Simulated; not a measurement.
ZrTa in space group Pmma (No. 51; Ta on 2e, Zr on 2f) under volume change, PBEsol (plane waves, PAW), shape and atoms relaxed at each volume.

```
V (Å³/atom)  E − E(relaxed) (meV/atom)  P (GPa)
-----------  -------------------------  -------
18.109                            74.8    14.29
18.706                            31.8     8.92
19.303                             7.6     4.17
19.900                             0.0     0.00
20.497                             6.9    -3.63
21.094                            26.3    -6.69
21.691                            56.1    -9.25
```

Problem. What does a third-order Birch–Murnaghan fit give for V₀, B₀ and B′?

Solution. V₀ = 19.90 Å³/atom, B₀ = 127 GPa, B′ = 3.8.

The start of the workflow was typed in or built on a structure type; neither database checked (COD, Materials Project) lists it. Whether it is the stable phase at ambient conditions was not checked. Symmetry was held in the PBEsol relaxation; its stability against distortions is not shown here. No spin polarisation was allowed. Its formation energy is positive at this level, so the cell may be metastable or incomplete. Scalar-relativistic: spin–orbit coupling is off unless named, which matters more the heavier the elements.

Potentials: the earlier of the program's two PAW sets. The files were generated under PBE; for other functionals the program regenerates the frozen cores, and for LDA and PBEsol the local potential too.
